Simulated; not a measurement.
Input:

Be:
Space group Fd-3m, origin choice 1 (No. 227); a = 4.8755 Å, b = 4.8755 Å, c = 4.8755 Å, α = 90.00°, β = 90.00°, γ = 90.00°

```
atom  site  symmetry       x       y       z
----  ----  --------  ------  ------  ------
Be      8b      -43m  0.5000  0.5000  0.5000
```
(The calculation used a cell of 2 atoms; values per cell refer to that cell.)

This is the PBEsol-relaxed structure.

**Question.** All from the unnamed program at the PBEsol level (PAW), unless another level is named. Predict the bulk modulus (Birch–Murnaghan fit).

**Answer.** 45.4 GPa.

**Question.** Next, the elastic constants (relaxed ions, GPa)?

**Answer.** C11 = 0.6, C12 = 67.6, C44 = -74.7.

**Question.** Give the highest zone-centre frequency.

**Answer.** 522 cm⁻¹.

The start of the workflow was typed in or built on a structure type; neither database checked (COD, Materials Project) lists it. It is not the phase usual at ambient conditions (space group No. 194). The cell was relaxed with PBEsol under the symmetry of its start. At this level the phase is mechanically unstable. As this level gives no gap, shear constants depend on the k-mesh and smearing (Fermi–Dirac, 0.1 eV here). As this level gives no gap, phonon frequencies hold no LO–TO term and depend on the k-mesh and smearing (Fermi–Dirac, 0.1 eV here).

Potentials: the earlier of the program's two PAW sets. The files were generated under PBE; for other functionals the program regenerates the frozen cores, and for LDA and PBEsol the local potential too.
